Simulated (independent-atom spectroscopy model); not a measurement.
## X-ray reflectivity of Ga₂O₃ / TaN / Fe / SiC

Model calculation of the specular X-ray reflectivity by Parratt recursion with Névot-Croce roughness and Henke factors; no beam divergence or background; θ is the grazing angle of incidence, not 2θ. Photon energy 10000 eV; layers from the top.

| layer | density (g/cm³) | thickness (nm) | roughness of its top (nm) |
| --- | --- | --- | --- |
| Ga₂O₃ | 5.33 | 15 | 0.69 |
| TaN | 13.59 | 9.43 | 0.15 |
| Fe | 7.1 | 17 | 0.7 |
| SiC | 3.21 | substrate | 0.34 |

```tsv
θ (°)	log₁₀ R
0.07	0.00
0.09	0.00
0.11	-0.01
0.13	-0.01
0.15	-0.01
0.17	-0.01
0.19	-0.02
0.21	-0.02
0.23	-0.03
0.25	-0.05
0.27	-0.10
0.29	-0.28
0.31	-0.54
0.33	-0.46
0.35	-0.40
0.37	-0.46
0.39	-0.69
0.41	-1.13
0.43	-1.63
0.45	-1.78
0.47	-1.63
0.49	-1.66
0.51	-2.00
0.53	-2.09
0.55	-1.81
0.57	-1.80
0.59	-2.06
0.61	-2.44
0.63	-2.62
0.65	-2.66
0.67	-2.50
0.69	-2.27
0.71	-2.24
0.73	-2.42
0.75	-2.68
0.77	-2.66
0.79	-2.63
0.81	-2.84
0.83	-3.47
0.85	-5.06
```

The reflectivity stays below one half from 0.31° on. Away from its ends the grid shows 5 minima deeper than 0.02 in log₁₀ R, and log₁₀ R is -5.1 at 0.85°.
